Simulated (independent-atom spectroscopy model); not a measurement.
GdNi₂B₂C: X-ray fluorescence

Material: GdNi₂B₂C, density 7.738 g/cm³ (from a DFT-relaxed cell). Simulated primary fluorescence of a thick homogeneous sample (Sherman equation, xraylib cascade cross sections); no secondary enhancement or detector response. Only a fixed set of main lines is modelled (Kα, Kβ; from Sc Lℓ, Lη, Lα, Lβ1-4,6,15, Lγ1-3; from Gd Mα and Mβ, which are rough), and Siegbahn partners within 80 eV are merged at their weighted mean. Lines under 1 keV or 0.3 % are left out.

Input settings:

```yaml
task: "xrf"
elements: ["Gd", "Ni", "B", "C"]
counts: [1, 2, 2, 1]
density: 7.738   # g/cm^3
photon_energy: 15.0   # keV
incidence_angle: 45   # deg
take_off_angle: 45   # deg
```

Conditions: 15 keV photons, incidence 45°, take-off 45° from the surface.

```tsv
energy (keV)	assignment	relative intensity	depth (μm)
5.362	Gd Lℓ	1.2	3.2
6.050	Gd Lη	0.59	4.0
6.054	Gd Lα1,2	36.0	4.0
6.687	Gd Lβ4	5.1	4.7
6.713	Gd Lβ1	26.2	4.7
6.832	Gd Lβ3	7.6	4.8
6.867	Gd Lβ6	0.43	4.9
7.102	Gd Lβ2,15	7.9	5.1
7.472	Ni Kα1,2	100.0	3.3
7.790	Gd Lγ1	3.5	3.5
8.098	Gd Lγ2,3	2.0	3.1
8.265	Ni Kβ1,3	13.3	3.2
```

The depth is the 1/e sampling depth of each line in this geometry.

No peak is listed for B, C: its lines are not excited, lie outside the range or fall under the cut.
